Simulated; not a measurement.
## ThTl (NaTl-type structure)

Computed with an electronic-structure code (plane waves, PAW, 420 eV cutoff): PBEsol, scalar-relativistic, no spin polarisation, Γ-centred 8×8×8 mesh, 0.05 eV Gaussian smearing. The datasets are the program's generated set soft_2.

```
CELL_PARAMETERS angstrom
0.00000 3.85621 3.85621
3.85621 0.00000 3.85621
3.85621 3.85621 0.00000
ATOMIC_POSITIONS crystal
Th 0.75000 0.75000 0.75000
Th 0.50000 0.50000 0.50000
Tl 0.00000 0.00000 0.00000
Tl 0.25000 0.25000 0.25000
```

This is a trial structure; measured cells of the compound in the Crystallography Open Database are in space group Pbcm.

The cell has space group Fd-3m (read at 0.01 Å). In it the stress is 0.00, 0.00, 0.00, 0.00, 0.00, 0.00 GPa and the largest force component 0.000 eV/Å. Each change below starts from this cell, without further relaxation. Stress is in GPa, positive in compression, in the order xx, yy, zz, yz, xz, xy; energies are counted from the cell above and are free energies with the smearing's entropy, which match forces and stress in a metal.

Q: What happens when atom 2 (Th) is moved by 0.08 Å along x?

A: The energy changes by 6.3 meV per cell, and the force on it along the shift is -0.157 eV/Å (−F/u = 1.96 eV/Å²). Stress: 0.06, 0.02, 0.02, -0.05, 0.00, 0.00.
| atom | Fx (eV/Å) | Fy | Fz |
| --- | --- | --- | --- |
| Th1 | 0.004 | 0.000 | 0.000 |
| Th2 | -0.157 | 0.000 | 0.000 |
| Tl3 | -0.006 | 0.000 | 0.000 |
| Tl4 | 0.158 | 0.000 | 0.000 |
In a harmonic crystal the energy would rise by −½F·u = ½ × 1.96 × 0.08² eV = 6.3 meV, which matches.

Q: What stress follows from an engineering strain of 1 % in xy, atoms carried along?

A: 0.00, 0.00, 0.01, 0.00, 0.00, -0.09 GPa; the energy changes by 0.3 meV per cell.
```
atom  Fx (eV/Å)     Fy      Fz
 Th1      0.000  0.000   0.001
 Th2      0.000  0.000  -0.001
 Tl3      0.000  0.000  -0.028
 Tl4      0.000  0.000   0.028
```
The change of the stress over the strain gives a clamped-atom stiffness of about 8.5 GPa for this component.

No spin–orbit coupling, a notable omission for heavy elements.

Cost: 3 timed runs behind this (PBEsol single point; inputs of 4 atoms) took 9.9 to 15 s of wall time each, on 4 threads (processor not recorded). Launch command: `dft run input.yaml --threads 4 --pin off --max-ram 4096MiB --backend cpu --events-out ev --progress --plain --runs-dir out`. The program was a development build.
